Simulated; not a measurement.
# ZnS in Fm-3m

Space group Fm-3m (No. 225); a = 5.078 Å, b = 5.078 Å, c = 5.078 Å, α = 90.00°, β = 90.00°, γ = 90.00°

| atom | site | symmetry | x | y | z |
|---|---|---|---|---|---|
| S | 4a | m-3m | 0.0000 | 0.0000 | 0.0000 |
| Zn | 4b | m-3m | 0.5000 | 0.5000 | 0.5000 |

List all atoms of the conventional cell.

8 atoms, in fractional coordinates:

```json
[
 {"atom": "S", "x": "0.0000", "y": "0.0000", "z": "0.0000"},
 {"atom": "S", "x": "0.0000", "y": "0.5000", "z": "0.5000"},
 {"atom": "S", "x": "0.5000", "y": "0.0000", "z": "0.5000"},
 {"atom": "S", "x": "0.5000", "y": "0.5000", "z": "0.0000"},
 {"atom": "Zn", "x": "0.0000", "y": "0.0000", "z": "0.5000"},
 {"atom": "Zn", "x": "0.0000", "y": "0.5000", "z": "0.0000"},
 {"atom": "Zn", "x": "0.5000", "y": "0.0000", "z": "0.0000"},
 {"atom": "Zn", "x": "0.5000", "y": "0.5000", "z": "0.5000"}
]
```

Cell and atoms are relaxed ones (HSE06, not spin-polarised, no dispersion term). This is a model phase: the elements were set into a structure type, and it need not exist. By spglib and pymatgen, symprec 0.01 Å.
